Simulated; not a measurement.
In DFT-LDA with PAW potentials, TaN in the rock salt structure (Fm-3m) relaxes to a = 4.348 Å. Ta has 6 nearest neighbours from 2.17 Å (octahedral); N has 6 nearest neighbours from 2.17 Å (octahedral). Against the elements it lies at -1.23 eV/atom, with no fitted shifts.

Electronic character: metallic (no gap).

An equation-of-state fit gives a bulk modulus of 376 GPa. The relaxed-ion elastic constants in GPa are C11 = 839, C12 = 145, C44 = 72.6. The elastic constants imply a Debye temperature near 465 K. The highest mode at Γ lies at 12.72 THz.

This is a known high-temperature phase of the composition, computed here at zero pressure and temperature. The cell was relaxed with LDA under the symmetry of its start; whether a distortion lowers the energy is not shown. No spin polarisation was allowed. As this level gives no gap, shear constants depend on the k-mesh and smearing (Fermi–Dirac, 0.1 eV here). As this level gives no gap, phonon frequencies hold no LO–TO term and depend on the k-mesh and smearing (Fermi–Dirac, 0.1 eV here). The references are the lowest solids computed at this level, not always the standard phases (solids in place of the gases). Scalar-relativistic: spin–orbit coupling is off unless named, which matters more the heavier the elements.

Potentials: the earlier of the program's two PAW sets. The files were generated under PBE; for other functionals the program regenerates the frozen cores, and for LDA and PBEsol the local potential too.
